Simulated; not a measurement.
BaTiO3:
```yaml
crystal:
  lattice:
    - [0.00000, 2.79411, -2.79914]
    - [0.00000, 2.79411, 2.79914]
    - [3.92410, 0.00000, 0.00000]
  atoms:
    - { symbol: Ba, position: [0.99831, 0.00169, 0.00000] }
    - { symbol: Ti, position: [0.48830, 0.51170, 0.50000] }
    - { symbol: O, position: [0.50894, 0.98550, 0.50000] }
    - { symbol: O, position: [0.01450, 0.49106, 0.50000] }
    - { symbol: O, position: [0.51006, 0.48994, 0.00000] }
```

Tensor components refer to the Cartesian frame of this cell.

Problem. Give the high-frequency dielectric tensor and the Born effective charge tensors of the independent atoms from DFPT, LDA in a plane-wave PAW code.

Solution. 
ε∞:
```
6.51  0.00  0.00
0.00  6.31  0.00
0.00  0.00  6.04
```
Z* of atom 1 (Ba), rows: field, columns: displacement, in e:
```
2.77  0.00  0.00
0.00  2.82  0.00
0.00  0.00  2.79
```
Z* of atom 2 (Ti), rows: field, columns: displacement, in e:
```
7.09  0.00  0.00
0.00  6.78  0.00
0.00  0.00  6.25
```
Z* of atom 3 (O), rows: field, columns: displacement, in e:
```
-2.12   0.00   0.00
 0.00  -3.77  -1.64
 0.00  -1.52  -3.48
```
Z* of atom 5 (O), rows: field, columns: displacement, in e:
```
-5.63   0.00   0.00
 0.00  -2.07   0.00
 0.00   0.00  -2.08
```

Space group Amm2. This is a known low-temperature phase of the composition, computed here at zero pressure and temperature. The cell was relaxed with LDA under the symmetry of its start. At this level the phase is dynamically unstable (imaginary phonons). The run is not spin-polarised. Spin–orbit coupling is left out wherever it is not named.

Potentials: the earlier of the program's two PAW sets. The files were generated under PBE; for other functionals the program regenerates the frozen cores, and for LDA and PBEsol the local potential too.
